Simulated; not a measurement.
A generated cell, in the space group of a known form (sites not compared), of Lu(SiOs)2: I4/mmm (No. 139), tI10; a = 4.1039 Å, b = 4.1039 Å, c = 9.5350 Å, α = 90.00°, β = 90.00°, γ = 90.00°; Lu 2a (0.000, 0.000, 0.000); Si 4e (0.000, 0.000, 0.375); Os 4d (0.000, 0.500, 0.250). These are PBEsol (plane waves to 420 eV, PAW, scalar-relativistic) values and carry that method's errors. Element references, the lowest calculated here: Si (Fd-3m), Lu (P6₃/mmc, non-magnetic), Os (P6₃/mmc).

Question: Predict the formation energy of this I4/mmm form of Lu(SiOs)2 from the elements from PBEsol.

Answer: -0.69 eV/atom.

A lower structure of this composition may exist.

Static energies, no anion corrections, no zero-point energy. Values are rounded to 0.01 eV/atom. Not shown to be the ambient phase of their composition (a lower form may be missing, and a cell relaxed within its start's symmetry can be a saddle point): Lu(SiOs)2 (I4/mmm). Spin-orbit coupling is missing from these energies, which matters for elements this heavy. The compounds carry no spin polarisation.
